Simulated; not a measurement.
AlB₂ in space group P6/mmm (No. 191; Al on 1a, B on 2d) at seven volumes, DFT-r²SCAN with PAW potentials, shape and atoms relaxed at each. One row is withheld.

| V (Å³/atom) | P (GPa) |
|---|---|
| 7.689 | 21.20 |
| 7.943 | 13.09 |
| 8.196 | 6.03 |
| 8.450 | 0.00 |
| 8.703 | -4.95 |
| 8.957 | ? |
| 9.210 | -13.24 |

Task: Fit the shown pressures and predict the withheld one.

Result: P = (3/2)B₀(x^(7/2) − x^(5/2))[1 + (3/4)(B′ − 4)(x − 1)] with x = (V₀/V)^(2/3). Least squares on the six rows gives V₀ = 8.453 Å³/atom, B₀ = 184 GPa, B′ = 4.13. At V = 8.957, x = 0.9621 and P = -9.46 GPa. The run itself gave -9.38 GPa.

The cell was relaxed with r²SCAN under the symmetry of its start; of distortions, only those at the zone centre were tested.

Potentials: the later of the program's two PAW sets.
